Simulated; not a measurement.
AlNi3:
```yaml
crystal:
  lattice:
    - [3.52631, 0.00000, 0.00000]
    - [0.00000, 3.52631, 0.00000]
    - [0.00000, 0.00000, 3.52631]
  atoms:
    - { symbol: Al, position: [0.00000, 0.00000, 0.00000] }
    - { symbol: Ni, position: [0.00000, 0.50000, 0.50000] }
    - { symbol: Ni, position: [0.50000, 0.00000, 0.50000] }
    - { symbol: Ni, position: [0.50000, 0.50000, 0.00000] }
```

Relaxed with r²SCAN. The run started spin-polarised and ended ferromagnetic. Special points in fractions of this cell's reciprocal vectors: Γ (0.000, 0.000, 0.000); X (0.000, 0.500, 0.000); M (0.500, 0.500, 0.000); R (0.500, 0.500, 0.500).

List the band energies nearest the Fermi level at these points for r²SCAN (plane waves, PAW).

In eV from the Fermi level; about four levels below and three above (degenerate sets whole), none deeper than 8.9 eV; … stands for higher levels left out; points with the same levels are listed once.

| k | below | above |
|---|---|---|
| Γ ↑ | -0.53 -0.43 -0.43 -0.43 | 0.81 0.81 0.81 |
| X ↑ | -1.50 -1.36 -0.82 -0.42 | 5.76 5.76 5.77 5.77 |
| M ↑ | -1.51 -1.37 -1.26 -0.83 | 0.63 0.63 8.49 8.49 |
| R ↑ | -0.57 -0.57 -0.57 -0.40 | 3.73 … |
| Γ ↓ | -1.30 -1.30 -1.30 -0.66 -0.66 -0.01 | 0.52 0.52 0.52 |
| X ↓ | -0.98 -0.96 -0.96 -0.52 | 0.52 5.77 5.77 |
| M ↓ | -1.28 -0.95 -0.61 -0.49 | 1.22 1.22 8.53 8.53 |
| R ↓ | -1.49 -1.49 -1.49 -1.06 -1.06 -0.56 | 0.21 0.21 0.21 |

Space group Pm-3m (Cu3Au type). The cell was relaxed with r²SCAN under the symmetry of its start. Magnetic state: ferromagnetic, the only order run, not a proven ground state. Other orbital occupations within this spin state were not tried.

Potentials: the later of the program's two PAW sets.
